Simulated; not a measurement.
MgSe:
```yaml
crystal:
  lattice:
    - [0.00000, 2.75420, 2.75420]
    - [2.75420, 0.00000, 2.75420]
    - [2.75420, 2.75420, 0.00000]
  atoms:
    - { symbol: Se, position: [0.00000, 0.00000, 0.00000] }
    - { symbol: Mg, position: [0.50000, 0.50000, 0.50000] }
```

Relaxed with PBE. Special points in fractions of this cell's reciprocal vectors: Γ (0.000, 0.000, 0.000); X (0.500, 0.000, 0.500); U (0.625, 0.250, 0.625); K (0.375, 0.375, 0.750); L (0.500, 0.500, 0.500); W (0.500, 0.250, 0.750).

List the band energies nearest the valence-band maximum at these points for plane-wave PAW PBE with spin–orbit coupling.

In eV from the valence-band maximum; about four levels below and three above (degenerate sets whole), none deeper than 8.9 eV; points with the same levels are listed once.

```csv
k,below,above
Γ,0.00 0.00 0.00 0.00,2.27 2.27 7.29 7.29 7.29 7.29
X,-1.95 -1.95 -1.74 -1.74,1.63 1.63 3.92 3.92
U,-3.34 -3.34 -1.50 -1.50,2.88 2.88 6.11 6.11
L,-0.81 -0.81 -0.56 -0.56,3.66 3.66 5.94 5.94 5.94 5.94
W,-3.24 -3.24 -2.58 -2.58,4.29 4.29 6.75 6.75
```

Space group Fm-3m (rock salt). The cell was relaxed with PBE under the symmetry of its start.

Potentials: the later of the program's two PAW sets.
